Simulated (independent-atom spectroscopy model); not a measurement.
## Photoelectron survey of PrNi₂B₂C

Material: PrNi₂B₂C, density 7.088 g/cm³ (from a DFT-relaxed cell). Peak areas are calculated for a homogeneous solid (computed cross sections, dipole angular factors, TPP-2M paths, tabulated binding energies of the elements, no chemical shifts). The TPP-2M gap parameter is set to 0, which shortens the paths if the solid is an insulator. At this photon energy non-dipole terms are ignored and TPP-2M is extrapolated. Listed are full shells bound by more than 14 eV, with kinetic energy above 150 eV and area above 1 % of the strongest (a doublet is listed only if both partners pass the cuts on binding and kinetic energy, and then whole if its stronger partner passes 1 %); Auger lines and the 2s levels of N, O and F are left out, and shallow levels are bands in real solids.

Conditions: photon energy 5414.7 eV, 90° between source and analyser.

```
binding energy (eV)  assignment  relative intensity
               22.3       Pr 5p                 5.6
               37.4       Pr 5s                 2.7
               66.2    Ni 3p3/2                 7.9
               68.0    Ni 3p1/2                 4.2
              110.8       Ni 3s                14.5
              115.1       Pr 4d                20.2
              188.0        B 1s                 2.2
              217.6    Pr 4p3/2                24.9
              236.3    Pr 4p1/2                13.7
              284.2        C 1s                 2.4
              304.5       Pr 4s                14.7
              852.7    Ni 2p3/2                56.4
              870.0    Ni 2p1/2                30.1
              928.8    Pr 3d5/2                57.5
              948.3    Pr 3d3/2                42.0
             1008.6       Ni 2s                84.9
             1242.0    Pr 3p3/2               100.0
             1337.0    Pr 3p1/2                53.5
             1511.0       Pr 3s                48.8
```

Q: How do the shares of the listed intensity compare with the atomic fractions?

A: Pr: 65.4 % of the intensity, 16.7 % of the atoms; Ni: 33.8 % of the intensity, 33.3 % of the atoms; C: 0.4 % of the intensity, 16.7 % of the atoms; B: 0.4 % of the intensity, 33.3 % of the atoms. Subshell cross sections and mean free paths differ from peak to peak.
